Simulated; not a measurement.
**Profile along the C–C line in hypothetical C (space group I4/mmm)**

hypothetical C (space group I4/mmm)

```cif
data_C4
_chemical_formula_sum 'C4'
_space_group_name_H-M_alt 'P 1'
_space_group_IT_number 1
_cell_length_a 3.32419
_cell_length_b 3.32419
_cell_length_c 3.32419
_cell_angle_alpha 98.122
_cell_angle_beta 98.122
_cell_angle_gamma 135.844
loop_
_space_group_symop_operation_xyz
  'x, y, z'
loop_
_atom_site_label
_atom_site_type_symbol
_atom_site_fract_x
_atom_site_fract_y
_atom_site_fract_z
_atom_site_occupancy
C1 C 0.18031 0.18031 0.36062 1
C2 C 0.18031 0.81969 0.00000 1
C3 C 0.81969 0.18031 0.00000 1
C4 C 0.81969 0.81969 0.63938 1
```

Fields along a shortest C–C line of a (100) plane (1.57 Å), from C to C, interpolated on the slice's grid (step about 0.2 Å). Calculation: PBEsol (plane waves to 420 eV, PAW, scalar-relativistic). k mesh 15×15×15. Near the nuclei the fields are pseudised (PAW); where an atom keeps semicore shells as valence, they peak there. C was placed on the given prototype; in this space group it isn't among the measured cells at hand, so it is a hypothetical phase, unless it forms under other conditions; the measured ambient cells at hand have space group No. 194 or 225 or 227. C was relaxed with its symmetry unable to fall.

| distance from C (Å) | valence electron density (e/Å³) | electron localisation function |
|---|---|---|
| 0.00 | 1.75 | x |
| 0.08 | 1.77 | x |
| 0.16 | 1.81 | x |
| 0.24 | 1.85 | x |
| 0.31 | 1.88 | 0.37 |
| 0.39 | 1.86 | 0.58 |
| 0.47 | 1.79 | 0.77 |
| 0.55 | 1.70 | 0.87 |
| 0.63 | 1.61 | 0.91 |
| 0.71 | 1.55 | 0.93 |
| 0.79 | 1.53 | 0.94 |
| 0.86 | 1.55 | 0.93 |
| 0.94 | 1.61 | 0.91 |
| 1.02 | 1.70 | 0.87 |
| 1.10 | 1.79 | 0.77 |
| 1.18 | 1.86 | 0.59 |
| 1.26 | 1.88 | 0.36 |
| 1.33 | 1.86 | x |
| 1.41 | 1.81 | x |
| 1.49 | 1.77 | x |
| 1.57 | 1.75 | x |

x: too close to a nucleus for the ELF to mean much.

Density on the C–C line (1.57 Å) at its midpoint: 1.53 e/Å³. ELF at that point: 0.94. ELF maximum in the middle third of the C–C line: 0.94, 0.8 Å from C.
